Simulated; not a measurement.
According to plane-wave PAW PBEsol, HfScTaN3 in the trigonal phase (P3m1; Pearson symbol hP6) relaxes to a = 3.142 Å, c = 7.668 Å. Hf has 6 nearest neighbours from 2.22 Å (octahedral); Sc has 6 nearest neighbours from 2.22 Å (octahedral); Ta has 6 nearest neighbours from 2.20 Å (octahedral); N on 1c has 6 nearest neighbours from 2.23 Å (octahedral). Against the elements it lies at -1.74 eV/atom, with no fitted shifts.

Electronic character: metallic (no gap).

The bulk modulus is 279 GPa.

The start of the workflow was typed in or built on a structure type; neither database checked (COD, Materials Project) lists it. Its standing as an ambient phase is unchecked. The cell was relaxed with PBEsol under the symmetry of its start; its stability against distortions is not shown here. The run is not spin-polarised. With an odd number of electrons in the cell and no spin polarisation, the count alone makes it a metal. The references are the lowest solids computed at this level, not always the standard phases (solids in place of the gases). Scalar-relativistic: spin–orbit coupling is off unless named, which matters more the heavier the elements.

Potentials: the later of the program's two PAW sets.
